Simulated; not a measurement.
# SnP4: balancing the decomposition

Level of theory: DFT PBE, scalar-relativistic, plane waves, PAW. All cells share a 420 eV cutoff and Γ-centred k meshes spaced at most about 0.3 Å⁻¹ (about 0.25 or finer for metals, 2π included). No spin polarisation.

The zero of energy is the elements' standard structures at the same level; no fitted shifts are applied. The references include grey tin and black phosphorus.

These are static total energies at zero pressure. The reference form of P is held partly by dispersion forces, which this level lacks.

A trial structure of SnP4 (reached from: random cell; relaxed: space group P-43m (No. 215), a = 5.089 Å) has a formation energy of 0.505 eV/atom. It holds P–P units of three or more atoms (shortest 2.24 Å). At its composition the lowest mixture among the elements and 3 reference phases computed alike (others may be missing) consists of these:

| phase | source | ΔE_f (eV/atom) |
| --- | --- | --- |
| P (solid) | element | -0.001 |
| SnP3 (R-3m) | Materials Project | -0.040 |

The lowest database cell of P (-0.001) lies slightly below the reference, hence the non-zero entry.

**Question.** Write the balanced decomposition and find its energy per atom, per formula unit and per mole of formula units.

**Answer.** Balancing Sn and P gives SnP4 → P + SnP3. The left side holds 5 atoms, and the products take 1/5 (P) and 4/5 (SnP3) of them. The mixture therefore lies at 1/5 × (-0.001) + 4/5 × (-0.040) = -0.032 eV/atom. The reaction energy is -0.032 − (0.505) = -0.537 eV/atom. Times 5 atoms that is -2.685 eV per SnP4, and times 96.485 it is -259 kJ per mole of SnP4. Decomposition is downhill, so the trial structure is unstable against this mixture.
